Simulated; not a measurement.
AlZnInO₄ in space group R3m (No. 160; Pearson symbol hR7) under volume change, DFT-PBEsol with PAW potentials, shape and atoms relaxed at each volume.

```json
[
 {"V (Å³/atom)": "10.194", "E − E(relaxed) (meV/atom)": "59.8", "P (GPa)": "20.67", "gap on the k-mesh (eV)": "2.16"},
 {"V (Å³/atom)": "10.530", "E − E(relaxed) (meV/atom)": "25.1", "P (GPa)": "12.64", "gap on the k-mesh (eV)": "2.04"},
 {"V (Å³/atom)": "10.866", "E − E(relaxed) (meV/atom)": "5.9", "P (GPa)": "5.82", "gap on the k-mesh (eV)": "1.92"},
 {"V (Å³/atom)": "11.202", "E − E(relaxed) (meV/atom)": "0.0", "P (GPa)": "0.01", "gap on the k-mesh (eV)": "1.80"},
 {"V (Å³/atom)": "11.538", "E − E(relaxed) (meV/atom)": "5.3", "P (GPa)": "-4.93", "gap on the k-mesh (eV)": "1.69"},
 {"V (Å³/atom)": "11.874", "E − E(relaxed) (meV/atom)": "20.1", "P (GPa)": "-9.12", "gap on the k-mesh (eV)": "1.59"},
 {"V (Å³/atom)": "12.210", "E − E(relaxed) (meV/atom)": "43.1", "P (GPa)": "-12.68", "gap on the k-mesh (eV)": "1.49"}
]
```

Question: What does a third-order Birch–Murnaghan fit give for V₀, B₀ and B′?

Answer: V₀ = 11.20 Å³/atom, B₀ = 178 GPa, B′ = 4.4.

Question: How does the gap respond to pressure near equilibrium?

Answer: dE_g/d ln V ≈ -3.7 eV, so dE_g/dP = −(dE_g/d ln V)/B₀ ≈ 21 meV/GPa (for the gap sampled on this mesh).

A made-up cell: these elements were put on the sites of a structure type; neither database checked (COD, Materials Project) lists it. Whether it is the stable phase at ambient conditions was not checked. Symmetry was held in the PBEsol relaxation; of distortions, only those at the zone centre were tested. Scalar-relativistic: spin–orbit coupling is off unless named, which matters more the heavier the elements.

Potentials: the earlier of the program's two PAW sets. The files were generated under PBE; for other functionals the program regenerates the frozen cores, and for LDA and PBEsol the local potential too.
